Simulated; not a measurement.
A distorted cell of InI (space group Cmcm):

```
CELL_PARAMETERS angstrom
      2.43901    -6.44160     0.00000
      2.43901     6.44160     0.00000
      0.00000     0.00000     4.81725
ATOMIC_POSITIONS crystal
  In 0.39661 0.60339 0.75000
  In 0.66899 0.46221 0.25000
  I  0.14677 0.85323 0.75000
  I  0.85323 0.14677 0.25000
```

Computed with r2SCAN (plane waves to 500 eV, PAW, scalar-relativistic). k mesh 6×6×6 (Γ-centred), Fermi-Dirac smearing 0.05 eV. E stands for the smeared free energy. Stress and pressure are positive under compression. InI was relaxed with its symmetry unable to fall. Spin-orbit coupling is left out, though I is heavy.

Question: Predict the force on every atom, in eV/Å.

Answer: 
```json
[
 {"atom": "In1", "Fx": "-0.029", "Fy": "-0.040", "Fz": "0.000"},
 {"atom": "In2", "Fx": "-0.149", "Fy": "0.049", "Fz": "0.000"},
 {"atom": "I3", "Fx": "0.145", "Fy": "-0.014", "Fz": "0.000"},
 {"atom": "I4", "Fx": "0.033", "Fy": "0.005", "Fz": "0.000"}
]
```

Question: In it atom 2 sits (0.320, 0.000, 0.000) Å away from its relaxed site. What is its energy relative to the relaxed cell?

Answer: 18.5 meV/cell.

(For displaced atoms, the force is minus the slope of the energy, and its curvature is a force constant, which sets phonon frequencies.)
